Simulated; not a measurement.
Formation energies at 0 K from PBE (plane waves, PAW), against the elements in the same set-up, with no fitted corrections:

| phase | ΔH_f (eV/atom) |
|---|---|
| AgPt, P-6m2 (Ag on 1b, Pt on 1e) | -0.043 |
| Ag3Pt, Cu3Au type | 0.006 |
| AgPt3, Cu3Au type | 0.028 |

**Question.** How far in energy does AgPt3, Cu3Au type lie above the lowest mixture of the other phases and the elements at its composition, and which mixture is that?

**Answer.** The lowest competing mixture is 0.50 AgPt + 0.50 Pt (fractions of atoms) at -0.021 eV/atom, so it lies 49 meV/atom above it and would decompose. The full set behind this holds at least three quarters of the ordered compounds of these elements in the selection from the Crystallography Open Database that was checked; others could change the result.

Standing as an ambient phase not checked: AgPt3, Cu3Au type; AgPt, P-6m2 (Ag on 1b, Pt on 1e); Ag3Pt, Cu3Au type. Perhaps ordered models of mixed-site phases: AgPt, P-6m2 (Ag on 1b, Pt on 1e). All cells were relaxed under the symmetry of their starts (and spin orders); stability against distortions was not tested throughout. Rows with no word on spin ran without spin polarisation. Spin–orbit coupling is left out wherever it is not named.

Potentials: the later of the program's two PAW sets.

Formation energies count from the lowest solids of the elements computed at the same level, not from gases.
